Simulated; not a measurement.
A: CaO (rock salt), a = 4.767 Å, b = 4.767 Å, c = 4.767 Å, α = 90.00°, β = 90.00°, γ = 90.00°
B: CsSnBr3 (cubic perovskite), a = b = c = 5.7645 Å, α = β = γ = 90.00°
C: CuI (zinc blende), a = b = c = 5.9394 Å, α = β = γ = 90.00°
D: MgO (rock salt), a = 4.214 Å, b = 4.214 Å, c = 4.214 Å, α = 90.00°, β = 90.00°, γ = 90.00°
E: hypothetical WGe (rock salt), a = b = c = 5.0977 Å, α = β = γ = 90.00°

Scan: energy over volume and axial ratio (atoms clamped). One method and one kind of scan serve all of them; meshes and ranges differ. All were relaxed with their symmetry unable to fall. CsSnBr3 was placed on the cubic-perovskite prototype, its known phase around and above room temperature; on cooling it distorts to lower symmetry. CuI is run without spin polarisation. Spin-orbit coupling is left out. The relaxation of MgO began in P3_121 and ended in this group. WGe is run without spin polarisation. WGe was placed on the rocksalt prototype; in this space group it isn't among the measured cells at hand, so it is a hypothetical phase, unless it forms under other conditions.

Task: Rank these by shear modulus C′ = (C11 − C12)/2 (fitted) (highest first), as PBEsol (plane waves to 420 eV, PAW, scalar-relativistic) gives it.

Result: E (184 GPa), D (101 GPa), A (84 GPa), B (23 GPa), C (10 GPa)

(Under strain, the slope of the energy per volume gives the stress and its curvature an elastic modulus.)
